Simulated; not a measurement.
Input and command of a calculation (plane waves; scalar-relativistic PAW potentials unless the input names others):

```yaml
crystal:
  lattice:
    - [3.669220926, 0.0, 0.0]
    - [0.0, 3.669220926, 0.0]
    - [0.0, 0.0, 3.669220926]
  atoms:
    - { symbol: Mn, position: [0.0, 0.5, 0.5], spin: 1.94 }
    - { symbol: Mn, position: [0.5, 0.0, 0.5], spin: 1.94 }
    - { symbol: Mn, position: [0.5, 0.5, 0.0], spin: 1.94 }
    - { symbol: Se, position: [0.0, 0.0, 0.0] }
basis:
  ecutwfc: 420
kpoints:
  mp_grid: { grid: [12, 12, 12] }
hamiltonian:
  xc: pbe
scf:
  occupations: { method: gaussian, width: 0.1 }
  convergence: { dr2_threshold: 1.0e-14 }
  max_iter: 75
output:
  forces: true
  eigenvalues: true
  stress: true
magnetization:
  spin_polarized: true
```

```bash
dft run input.yaml --threads 1 --pin off --max-ram 2560MiB --backend cpu --events-out ev --progress --plain --runs-dir out
```

Abridged log:
```
Pseudopotentials: kind: paw
Pseudopotential: Mn, paw, valence charge 15, recommended cutoff 420 eV (normal)
Pseudopotential: Se, paw, valence charge 16, recommended cutoff 420 eV (normal)
Functional definition: PBE
Crystal: 4 atoms, lattice volume = 49.399 Å³
Basis set: ecut = 420 eV, 949 PW (Γ), exchange–correlation on 50×50×50 points (8 copies of the dense FFT grid, shifted against one another)
Bands: 41, of which v1, the nominal top of the filled ones, is band 31 counted from 1 (30 counted from 0)
Symmetry: 48 space group operations
Space group: Pm-3m (ITA 221), of the structure as read, at distance tolerance 3.7e-5 Å
Magnetic group: BNS 221.92 (UNI 1594), of the structure as read, at distance tolerance 3.7e-5 Å
k-points: 84 of 1728
Initial density: superposition of atomic densities (chi_scale 0.1, normalization cell, long waves kept (reshape's long-wave potential 0.00 eV rms))
Starting moments: Σ|m| = 5.82 μB on 3 of 4 sites
Initial wavefunctions: pseudopotential atomic-orbital guess
Functional: x = pbe(κ = 0.804, μ = 0.21951497), c = pbe(β = 0.06672455)
SCF iter   1: F=—  HF=-17162.225198 eV  |F-HF|=—  |Δ(HF+E_count)|=         —  Δρ=7.97e-2 (↑7.97e-2 ↓5.27e-2) dr2=1.22e1  dr2_m=6.01e-1  M=5.976 μB ∫|m|=6.178 μB  β_m=0.30  ethr=3.10e-3  ⟨swp⟩=5.1  Hψ=21870  notcnv=0  defer=4
Mixer restart at iter 1: flushing history
spin=Collinear: Kerker preconditioning applied to the charge; magnetization (m = ρ↑ − ρ↓) channel mixes plain (no charge-response kernel on spin).
SCF iter   2: F=—  HF=-17164.040696 eV  |F-HF|=—  |Δ(HF+E_count)|=    1.82e0  Δρ=5.02e-2 (↑5.02e-2 ↓4.11e-2) dr2=7.19e0  dr2_m=2.33e-1  M=5.846 μB ∫|m|=6.040 μB  β_m=0.61  ethr=3.10e-3  ⟨swp⟩=3.4  Hψ=12260  notcnv=0  defer=415
SCF iter   3: F=—  HF=-17165.026301 eV  |F-HF|=—  |Δ(HF+E_count)|=   9.86e-1  Δρ=1.64e-2 (↑1.64e-2 ↓1.44e-2) dr2=1.06e0  dr2_m=5.84e-3  M=5.790 μB ∫|m|=5.987 μB  β_m=0.65  ethr=3.10e-3  ⟨swp⟩=3.1  Hψ=11656  notcnv=0  defer=414
SCF iter   4: F=—  HF=-17164.512476 eV  |F-HF|=—  |Δ(HF+E_count)|=   5.14e-1  Δρ=1.99e-2 (↑1.99e-2 ↓7.28e-3) dr2=1.67e-1  dr2_m=3.58e-2  M=5.565 μB ∫|m|=5.742 μB  β_m=0.82  ethr=1.74e-3  ⟨swp⟩=3.1  Hψ=11942  notcnv=0  defer=425
SCF iter   5: F=—  HF=-17164.728143 eV  |F-HF|=—  |Δ(HF+E_count)|=         —  Δρ=4.93e-3 (↑4.93e-3 ↓2.37e-3) dr2=1.89e-2  dr2_m=1.38e-3  M=5.605 μB ∫|m|=5.773 μB  β_m=0.82  ethr=2.74e-4  ⟨swp⟩=2.9  Hψ=13164  notcnv=0  defer=428
Mixer restart at iter 5: flushing history
SCF iter   6: F=—  HF=-17164.735850 eV  |F-HF|=—  |Δ(HF+E_count)|=   7.71e-3  Δρ=1.70e-3 (↑1.70e-3 ↓1.06e-3) dr2=1.86e-3  dr2_m=1.16e-4  M=5.621 μB ∫|m|=5.789 μB  β_m=0.72  ethr=3.09e-5  ⟨swp⟩=2.0  Hψ=12861  notcnv=0  defer=428
SCF iter   7: F=—  HF=-17164.732896 eV  |F-HF|=—  |Δ(HF+E_count)|=   2.95e-3  Δρ=1.05e-3 (↑1.05e-3 ↓6.97e-4) dr2=1.43e-3  dr2_m=4.13e-5  M=5.609 μB ∫|m|=5.774 μB  β_m=0.86  ethr=3.05e-6  ⟨swp⟩=2.0  Hψ=12660  notcnv=0  defer=428
SCF iter   8: F=—  HF=-17164.733450 eV  |F-HF|=—  |Δ(HF+E_count)|=   5.54e-4  Δρ=1.05e-3 (↑1.05e-3 ↓4.04e-4) dr2=5.39e-4  dr2_m=6.70e-5  M=5.618 μB ∫|m|=5.783 μB  β_m=0.67  ethr=2.35e-6  ⟨swp⟩=2.0  Hψ=11548  notcnv=0  defer=428
   ...
SCF iter  11: F=—  HF=-17164.733086 eV  |F-HF|=—  |Δ(HF+E_count)|=   7.89e-7  Δρ=1.63e-5 (↑1.63e-5 ↓1.54e-5) dr2=6.53e-7  dr2_m=1.38e-9  M=5.610 μB ∫|m|=5.775 μB  β_m=0.96  ethr=5.98e-9  ⟨swp⟩=2.0  Hψ=8047  notcnv=0  defer=428
SCF iter  12: F=—  HF=-17164.733086 eV  |F-HF|=—  |Δ(HF+E_count)|=   3.54e-8  Δρ=9.79e-6 (↑9.79e-6 ↓3.19e-6) dr2=5.89e-8  dr2_m=6.08e-9  M=5.610 μB ∫|m|=5.775 μB  β_m=0.98  ethr=1.07e-9  ⟨swp⟩=2.0  Hψ=8763  notcnv=0  defer=428
SCF iter  13: F=—  HF=-17164.733086 eV  |F-HF|=—  |Δ(HF+E_count)|=   1.13e-8  Δρ=8.80e-7 (↑7.95e-7 ↓8.80e-7) dr2=1.34e-9  dr2_m=1.22e-11  M=5.610 μB ∫|m|=5.775 μB  β_m=0.99  ethr=9.65e-11  ⟨swp⟩=2.0  Hψ=8779  notcnv=0  defer=428
SCF iter  14: F=—  HF=-17164.733086 eV  |F-HF|=—  |Δ(HF+E_count)|=   2.20e-9  Δρ=2.72e-7 (↑1.81e-7 ↓2.72e-7) dr2=8.38e-11  dr2_m=8.40e-12  M=5.610 μB ∫|m|=5.775 μB  β_m=0.99  ethr=2.20e-12  ⟨swp⟩=2.0  Hψ=10183  notcnv=0  defer=428
SCF iter  15: F=—  HF=-17164.733086 eV  |F-HF|=—  |Δ(HF+E_count)|=  3.27e-11  Δρ=1.97e-7 (↑1.97e-7 ↓6.62e-8) dr2=2.75e-11  dr2_m=2.37e-12  M=5.610 μB ∫|m|=5.775 μB  β_m=1.00  ethr=1.37e-13 (applied; sched 1.00e-12)  ⟨swp⟩=2.0  Hψ=10952  notcnv=0  defer=428
SCF iter  16: F=—  HF=-17164.733086 eV  |F-HF|=—  |Δ(HF+E_count)|=  7.28e-12  Δρ=1.25e-8 (↑8.10e-9 ↓1.25e-8) dr2=2.32e-13  dr2_m=1.20e-14  M=5.610 μB ∫|m|=5.775 μB  β_m=1.00  ethr=4.51e-14 (applied; sched 1.00e-12)  ⟨swp⟩=2.1  Hψ=8560  notcnv=0  defer=428
SCF iter  17: F=—  HF=-17164.733086 eV  |F-HF|=—  |Δ(HF+E_count)|=  1.82e-11  Δρ=2.68e-9 (↑2.09e-9 ↓2.68e-9) dr2=8.41e-15  dr2_m=1.30e-16  M=5.610 μB ∫|m|=5.775 μB  β_m=1.00  ethr=3.80e-16 (applied; sched 1.00e-12)  ⟨swp⟩=2.0  Hψ=11235  notcnv=0  defer=428
SCF iter  18: F=-17164.733086 eV  HF=-17164.733086 eV  |F-HF|=3.64e-12  |Δ(HF+E_count)|=    0.00e0  Δρ=1.12e-9 (↑1.12e-9 ↓1.01e-9) dr2=2.86e-15  dr2_m=1.24e-17  M=5.610 μB ∫|m|=5.775 μB  ethr=1.00e-12  ⟨swp⟩=7.4  Hψ=27533  notcnv=0
SCF 1 converged in 18 iterations: F = -17164.733086 eV  dr2 = 2.86e-15
SCF converged after 18 iterations
Magnetization: 5.6099 μB (33.3050 up, 27.6950 down)
Absolute magnetization: 5.7694 μB (∫|ρ↑−ρ↓|, with the PAW one-centre terms)
Spin contamination: 0.0643 ħ² per cell (⟨S²⟩ above its minimum at these occupations)
Per-site moments (μB) at R_I (Å): [(1.82865212, 1.07024403), (1.82865212, 1.07024403), (1.82865212, 1.07024403), (-0.05334888, 1.07024403)]
Free energy (F): -17164.733086 eV
Harris-Foulkes:  -17164.733086 eV  (|F-HF|=3.64e-12)
Internal energy: -17164.715489 eV  (E = F + TS)
E sigma→0 (E₀):  -17164.724287 eV
Entropy (-TS):   -0.017597 eV (-4.399 meV/atom)
Fermi energy:    19.334692 eV
--- Forces (eV/Å), atoms counted from 1 ---
  atom   1  Mn     0.00000000     0.00000000     0.00000000
  atom   2  Mn     0.00000000     0.00000000     0.00000000
  atom   3  Mn     0.00000000     0.00000000     0.00000000
  atom   4  Se     0.00000000     0.00000000     0.00000000
--- Stress (GPa, compression-positive) ---
        0.013022       0.000000       0.000000
        0.000000       0.013022       0.000000
        0.000000       0.000000       0.013022
  P = ⅓ Tr σ = 0.0130 GPa (0.130 kbar)
```

One setting here is needlessly strict: a threshold far tighter than needed (scf.convergence.dr2_threshold: not typed → 1e-14). It leaves the result as it was and can only cost iterations: the run converged in 18 SCF iterations with an energy at zero smearing within 0.01 meV/atom of the reference's, pressure 0.01 GPa, largest force 0.000 eV/Å, no gap on the mesh. A reference run on usual settings, whose relaxation ended at this geometry, converged, and the end of its own relaxation has pressure 0.01 GPa, largest force 0.000 eV/Å, no gap on the mesh.

Time: 39 s on 1 thread of Arm Neoverse V2 (shared host), peak memory 0.56 GiB.